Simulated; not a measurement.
The relaxed structure here is a generated cell of CoPdO2: the first start was made by placing the elements on the sites of a structure type, and the end was not matched to a known phase here, so it may be hypothetical.

The end point of a relaxation of CoPdO2. Level of theory: PBE (plane waves to 420 eV, PAW, scalar-relativistic).

```cif
data_CoO2Pd
_chemical_formula_sum 'Co1 Pd1 O2'
_space_group_name_H-M_alt 'P 1'
_space_group_IT_number 1
_cell_length_a 3.99472
_cell_length_b 3.99472
_cell_length_c 2.79544
_cell_angle_alpha 90.000
_cell_angle_beta 90.000
_cell_angle_gamma 90.000
loop_
_space_group_symop_operation_xyz
  'x, y, z'
loop_
_atom_site_label
_atom_site_type_symbol
_atom_site_fract_x
_atom_site_fract_y
_atom_site_fract_z
_atom_site_occupancy
Co1 Co 0.50000 0.50000 0.50000 1
Pd1 Pd 0.00000 0.00000 0.00000 1
O1 O 0.00000 0.50000 0.00000 1
O2 O 0.50000 0.00000 0.00000 1
```

### Question
Find the space group and the Wyckoff positions (tolerance 0.01 Å).

### Answer
Space group P4/mmm (No. 123); a = b = 3.995 Å, c = 2.795 Å, α = β = γ = 90.00°

```csv
atom,site,symmetry,x,y,z
Co,1d,4/mmm,0.5000,0.5000,0.5000
Pd,1a,4/mmm,0.0000,0.0000,0.0000
O,2f,mmm.,0.0000,0.5000,0.0000
```

This is the AFLOW prototype ABC2_tP4_123_d_a_f (as in CaCuO2).

### Question
Give the shortest distances between elements (the closest pairs, up to five, under 3.6 Å).

### Answer
O–Pd 2.00 Å; Co–O 2.44 Å; Co–Co 2.80 Å; O–O 2.80 Å; Pd–Pd 2.80 Å.

```yaml
volume_per_atom: 11.15 Å³
band_gap: no gap (metallic)
Density of states at the Fermi level: about 0.53 states/eV/atom (0.05 eV Fermi–Dirac broadening, 12×12×17 k-mesh)
magnetic_moment: net 0.74 μB/atom, ferromagnetic
```

Spin state reached: ferromagnetic (net 0.74 μB/atom), from parallel starting moments; other spin orders were not run from this start. No Hubbard U is applied. A magnetic insulating state can be missed without it.

The run could not lose the symmetry of its start, so the end can be a saddle point.

All atoms sit on sites fixed by symmetry, so only the cell could relax.
